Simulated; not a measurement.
Given:

TeMo:
```yaml
crystal:
  lattice:
    - [3.29510, 0.00000, 0.00000]
    - [0.00000, 3.29510, 0.00000]
    - [0.00000, 0.00000, 3.29510]
  atoms:
    - { symbol: Mo, position: [0.50000, 0.50000, 0.50000] }
    - { symbol: Te, position: [0.00000, 0.00000, 0.00000] }
```

This is the PBEsol-relaxed structure.

Task: All from PBEsol in a plane-wave PAW code, unless another level is named. Predict the electronic character.

Result: metallic (no gap).

Task: Predict the density of states at the Fermi level.

Result: 0.77 states/eV per atom (mean over ±0.08 eV).

Task: And the formation energy from the elements (no fitted shifts)?

Result: 247 meV/atom.

Task: And the gap with spin–orbit coupling?

Result: none (metallic).

Space group Pm-3m (CsCl type). The start of the workflow was typed in or built on a structure type; neither database checked (COD, Materials Project) lists it. Whether it is the stable phase at ambient conditions was not checked. Symmetry was held in the PBEsol relaxation; of distortions, only those at the zone centre were tested. The run is not spin-polarised. Its formation energy is positive at this level, so the cell may be metastable or incomplete. The references are the lowest solids computed at this level, not always the standard phases. Spin–orbit coupling is left out wherever it is not named.

Potentials: the earlier of the program's two PAW sets. The files were generated under PBE; for other functionals the program regenerates the frozen cores, and for LDA and PBEsol the local potential too.
